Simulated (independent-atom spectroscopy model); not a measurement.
X-ray reflectivity of VO₂ / Si

Simulated: specular X-ray reflectivity by Parratt recursion with Névot-Croce roughness and Henke factors; no beam divergence or background; θ is the grazing angle of incidence, not 2θ. Photon energy 6930.3 eV; layers from the top.

```csv
layer,density (g/cm³),thickness (nm),roughness of its top (nm)
VO₂,4.52,17.8,0.38
Si,2.33,substrate,0.73
```

(θ (°), log₁₀ R): (0.100, -0.02), (0.150, -0.03), (0.200, -0.05), (0.250, -0.07), (0.300, -0.14), (0.350, -0.32), (0.400, -0.83), (0.450, -1.73), (0.500, -1.55), (0.550, -1.55), (0.600, -1.87), (0.650, -2.46), (0.700, -2.60), (0.750, -2.36), (0.800, -2.37), (0.850, -2.61), (0.900, -3.06), (0.950, -3.27), (1.000, -3.04), (1.050, -2.96), (1.100, -3.09), (1.150, -3.41), (1.200, -3.74), (1.250, -3.64), (1.300, -3.49), (1.350, -3.51), (1.400, -3.70), (1.450, -4.00), (1.500, -4.13), (1.550, -4.00), (1.600, -3.93), (1.650, -4.01), (1.700, -4.22), (1.750, -4.44), (1.800, -4.45), (1.850, -4.36), (1.900, -4.36), (1.950, -4.47), (2.000, -4.66), (2.050, -4.79)

The reflectivity stays below one half from 0.35° on. Away from its ends the grid shows 6 minima deeper than 0.02 in log₁₀ R, and log₁₀ R is -4.8 at 2.05°.
